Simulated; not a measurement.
## Tunnel barriers from complex bands

A short materials screen. The current through a thin insulator falls as exp(−2kd), with k the slowest decay constant of states in the gap.

MgO serves as the reference. The Fermi level is put at mid-gap. Of the planes computed for each crystal, the one with the slowest decay is listed. Wanted: the thickness for 8 decades of attenuation, and how many decades a 1.0 nm film gains over the reference.

Data:

Where the numbers come from: plane, in the cell as filed, gap, decay constant k, slowest state: r²SCAN, complex band structure, on cells taken as filed or relaxed beforehand.

Working rules: decades per nm = 2k × 10 Å/ln 10 = 8.686 k; thickness = 8/(decades per nm); extra decades of a 1.0 nm film = 1.0 × (row − reference).

| crystal | plane, in the cell as filed | gap on the mesh (eV) | k at mid-gap (1/Å) | planes computed | slowest state | decades per nm | thickness (nm) | decades beyond the reference |
|---|---|---|---|---|---|---|---|---|
| HfSiO4 (I4₁/amd) | (100) | 6.08 | 0.417 | 3 | at Γ | 3.622 | 2.21 | 0.5 |
| YPO4 (I4₁/amd, tI24) | (110) | 6.60 | 0.515 | 1 | at Γ | 4.473 | 1.79 | 1.3 |
| YVO4 (I4₁/amd, tI24) | (001) | 3.27 | 0.461 | 1 | at Γ | 4.004 | 2.00 | 0.9 |
| MgO (rock salt), reference | (111) | 5.76 | 0.362 | 3 | at Γ | 3.144 | 2.54 | 0.0 |

Whether these are the forms stable at ambient conditions was not checked: YPO4 (I4₁/amd, tI24); YVO4 (I4₁/amd, tI24). Run without spin polarisation: YVO4 (I4₁/amd, tI24). Cells under pressure at the level used (negative: too large): HfSiO4 2 GPa. Spin–orbit coupling is left out unless named; it moves the gap of HfSiO4, YPO4 (I4₁/amd, tI24) by under 0.05 eV; no shift is given for YVO4 (I4₁/amd, tI24).

Worked example:

For YVO4 (I4₁/amd, tI24), step by step:

- decades per nm: 8.686 × 0.461 = 4.004
- thickness: 8/4.004 = 2.00 nm
- decades beyond the reference: 1.0 × (4.004 − 3.144) = 0.9

Result:

Ranking by decades per nm, highest first: YPO4 (I4₁/amd, tI24) (4.473 ± 0.27), YVO4 (I4₁/amd, tI24) (4.004 ± 0.24), HfSiO4 (3.622 ± 0.22), MgO (3.144 ± 0.19). The ± follows from allowances picked for this note (decay constant k 6 %), carried to first order and added in quadrature; ≈ joins neighbours closer than their two ± added in quadrature. On this figure 3 of 3 candidates do clearly better than the reference.

Caveats:

The gaps are the functional's own, as a rule smaller than measured ones, and k shrinks with them; planes not computed could decay more slowly; interface matching and symmetry filtering by the electrodes are not included. Where several phases of a formula are at hand, those over 0.1 eV/atom above the lowest were not drawn (by r²SCAN where it compared them, else by the largest value; a layered or molecular lowest phase counts only with a dispersion term); other phases could lie lower still. Crystals of Pb, Bi, Tl or Hg, those whose gap spin–orbit coupling moves by over 0.3 eV, and those of Te, I or Sb with no such test at hand were not drawn. Rows were sampled with a lean to familiar crystals, related or not, whatever their agreement with measurement; tables with many equal figures were not kept. Limits of the draw: gap over 1 eV, no layered crystals, primitive or conventional cells alone; no unfamiliar magnets, and cubic perovskites only if shown or known to be stable. As a rule kept out of such tables: 4f compounds, open-shell compounds run without a Hubbard term, cells found unstable in the tests at hand, cells close to a higher symmetry, and runs set to a pressure or over 12 % in volume from the crystal's fullest run.
